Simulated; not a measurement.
hypothetical TeO₂ (fluorite)

```xyz
3
Lattice="0.0000 2.6619 2.6619 2.6619 0.0000 2.6619 2.6619 2.6619 0.0000" Properties=species:S:1:pos:R:3 pbc="T T T"
Te     0.0000     0.0000     0.0000
O      1.3309     1.3309     1.3309
O      3.9928     3.9928     3.9928
```

The slice is a {100} plane (indices of the conventional cell) through the point (0.000, 0.000, 0.000) (fractional), spanned by u = [100] and v = [0 1 -1] in vectors of this cell: u (3.76 Å) and v (3.76 Å, at 90° to u). It covers one period; positions are fractions (u, v).

Method: PBEsol (plane waves to 420 eV, PAW, scalar-relativistic). k mesh 11×11×11. These are valence fields of a PAW run, semicore shells included where kept as valence: close to a nucleus they are smooth pseudo fields. Spin-orbit coupling is left out, though Te is heavy. TeO2 was placed on the fluorite prototype; in this space group it isn't among the measured cells at hand, so it is a hypothetical phase, unless it forms under other conditions; the measured ambient cells at hand have space group No. 19 or 61 or 92. TeO2 was relaxed with its symmetry unable to fall.

Sketch the electrostatic potential energy of an electron, from the cell's mean on this plane as a map.


```
|xxxxxxxxxxxx002266888888662200xxxxxxxxxx|
|xxxxxxxxxx0000336688998866330000xxxxxxxx|
|xxxxxxxxxx0000447788998877440000xxxxxxxx|
|xxxxxxxx00002266779999997766220000xxxxxx|
|xxxx0000001155778899999988775511000000xx|
|0000000022446688999999999988664422000000|
|2222334455778888999999999988887755443322|
|6666667777889999999999999999998877776666|
|8888888899999999999999999999999999888888|
|8888999999999999999999999999999999999988|
|8888888899999999999999999999999999888888|
|6666667777889999999999999999998877776666|
|2222334455778888999999999988887755443322|
|0000000022446688999999999988664422000000|
|xxxx0000001155778899999988775511000000xx|
|xxxxxxxx00002266779999997766220000xxxxxx|
|xxxxxxxxxx0000447788998877440000xxxxxxxx|
|xxxxxxxxxx0000336688998866330000xxxxxxxx|
|xxxxxxxxxxxx002266888888662200xxxxxxxxxx|
|xxxxxxxxxxxx002266888888662200xxxxxxxxxx|
```
Scale: ten equal steps from -1.00 (start of '0') to 7.27 (end of '9'), in the order '0123456789'. Values: electrostatic potential energy of an electron, from the cell's mean, in eV. The map has 20 points along u (two characters each, u = 0 at the left) and 20 along v (v = 0 in the bottom row). Points within 1 Å of a nucleus are blanked (x), as the pseudised field means little there. Values under -1 eV are set to -1. The zero, the cell's mean, hangs on the PAW cores.
